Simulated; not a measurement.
A starting guess for ZnGaNO:

```xyz
4
Lattice="3.2195 0.0000 0.0000 -1.6098 2.7882 0.0000 0.0000 0.0000 5.1958" Properties=species:S:1:pos:R:3 pbc="T T T"
Ga     0.0000     1.8588     0.0000
N      0.0000     1.8588     1.9609
Zn     1.6098     0.9294     2.5801
O      1.6098     0.9294     4.5680
```

### Question
What pressure and largest force component does r²SCAN (plane waves, PAW) find here?

### Answer
1.9 GPa and 2.64 eV/Å.

### Question
Cell and atoms are relaxed under the start's symmetry. What changes?

### Answer
The volume grows by 2.9 % and the energy changes by -77 meV/atom; space group P3m1. Structure at the end of this first relaxation, on a 9×9×5 k-mesh:
```xyz
4
Lattice="3.2446 0.0000 0.0000 -1.6223 2.8099 0.0000 0.0000 0.0000 5.2634" Properties=species:S:1:pos:R:3 pbc="T T T"
Ga     0.0000     1.8733     0.1167
N      0.0000     1.8733     1.9539
Zn     1.6223     0.9366     2.4817
O      1.6223     0.9366     4.6753
```

The start of the workflow was typed in or built on a structure type; the Crystallography Open Database copy checked does not list it. Whether it is the stable phase at ambient conditions was not checked. The cell was relaxed with r²SCAN under the symmetry of its start; whether a distortion lowers the energy is not shown.

Potentials: the earlier of the program's two PAW sets. The files were generated under PBE; for other functionals the program regenerates the frozen cores, and for LDA and PBEsol the local potential too.
